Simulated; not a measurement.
## Sc₃B₂Ir₅, one structure, two calculations

Cell: a Materials Project structure (computed, not necessarily an observed phase), atoms as given.

Space group P4/mbm (No. 127); a = 9.5830, c = 3.0578 Å.

| site | Wyckoff | site symmetry | x | y | z |
| --- | --- | --- | --- | --- | --- |
| Sc1 | 4g | m.2m | 0.1767 | 0.6767 | 0.0000 |
| Sc5 | 2a | 4/m.. | 0.0000 | 0.0000 | 0.0000 |
| B | 4g | m.2m | 0.6223 | 0.1223 | 0.0000 |
| Ir11 | 8j | m.. | 0.0703 | 0.2227 | 0.5000 |
| Ir19 | 2c | m.mm | 0.0000 | 0.5000 | 0.5000 |

One atom of each set is listed.

First run. All values are calculated (DFT, PBE, plane waves and PAW, scalar-relativistic, 420 eV cutoff, Γ-centred 4×4×11 k-points, Fermi–Dirac smearing 0.05 eV), not measured.

| site | V_zz (10²¹ V/m²) | η |
| --- | --- | --- |
| Sc1 | 0.80 | 0.48 |
| Sc5 | -0.37 | 0.00 |
| B | 0.26 | 0.45 |
| Ir11 | 8.95 | 0.41 |
| Ir19 | 19.34 | 0.61 |

Second run. The same atoms and settings, except that the functional is r2SCAN and the cutoff is 500 eV.

Q: Given the first result, estimate the second.

A: 

```csv
site,V_zz,η,change of V_zz
Sc1,0.74,0.44,-0.06
Sc5,-0.40,0.00,-0.03
B,0.24,0.25,-0.02
Ir11,9.49,0.43,+0.54
Ir19,22.3,0.65,+2.95
```

The largest change of V_zz is on Ir19, from 19.34 to 22.3. In per cent, |V_zz| changes by +6 to +15 on Ir (all sites that start above 2). Where |V_zz| stays above 0.1, η moves most on B, from 0.45 to 0.25.

With no gap above 0.1 eV, as in a metal, the gradients can converge slowly in k. Spin–orbit coupling is left out, which by the program's warning shifts gradients at and beside heavy atoms such as Ir by some per cent, and by up to a factor of two.

Time and hardware: of two timed runs behind this (inputs of 20 atoms), the shorter needed 94 s of wall time and the longer 2.7 min, on 2 threads of Arm Neoverse V2. Launch command: `dft run input.yaml --threads 2 --pin off --max-ram 5120MiB --backend cpu --events-out ev --progress --plain --runs-dir out`. The hosts were shared, and the program was a development build.
